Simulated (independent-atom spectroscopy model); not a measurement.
# X-ray reflectivity of MgF₂ / Ti / Si

Calculated: specular X-ray reflectivity by Parratt recursion with Névot-Croce roughness and Henke factors; no beam divergence or background; θ is the grazing angle of incidence, not 2θ. Photon energy 10000 eV; layers from the top.

```csv
layer,density (g/cm³),thickness (nm),roughness of its top (nm)
MgF₂,3.12,14.6,0.42
Ti,4.05,3.75,0.15
Si,2.33,substrate,0.53
```

```
θ (°)  log₁₀ R
 0.09     0.00
 0.13    -0.01
 0.17    -0.01
 0.21    -0.24
 0.25    -1.17
 0.29    -1.89
 0.33    -1.46
 0.37    -1.70
 0.41    -2.49
 0.45    -3.29
 0.49    -2.42
 0.53    -2.36
 0.57    -2.69
 0.61    -3.58
 0.65    -3.73
 0.69    -3.16
 0.73    -3.14
 0.77    -3.45
 0.81    -4.01
 0.85    -4.03
 0.89    -3.85
 0.93    -3.94
 0.97    -4.20
 1.01    -4.22
 1.05    -4.12
 1.09    -4.22
 1.13    -4.67
 1.17    -5.06
 1.21    -4.52
 1.25    -4.31
 1.29    -4.41
 1.33    -4.91
 1.37    -6.17
 1.41    -5.02
 1.45    -4.68
 1.49    -4.71
 1.53    -5.05
 1.57    -5.93
 1.61    -5.83
 1.65    -5.29
 1.69    -5.20
 1.73    -5.35
 1.77    -5.68
 1.81    -6.07
 1.85    -6.17
 1.89    -6.00
 1.93    -5.83
 1.97    -5.75
 2.01    -5.83
 2.05    -6.18
 2.09    -7.19
 2.13    -6.64
 2.17    -6.06
 2.21    -5.92
 2.25    -6.06
 2.29    -6.56
 2.33    -8.34
 2.37    -6.73
 2.41    -6.31
 2.45    -6.26
```

The reflectivity stays below one half from 0.25° on. Away from its ends the grid shows 11 minima deeper than 0.02 in log₁₀ R, and log₁₀ R is -6.3 at 2.45°.
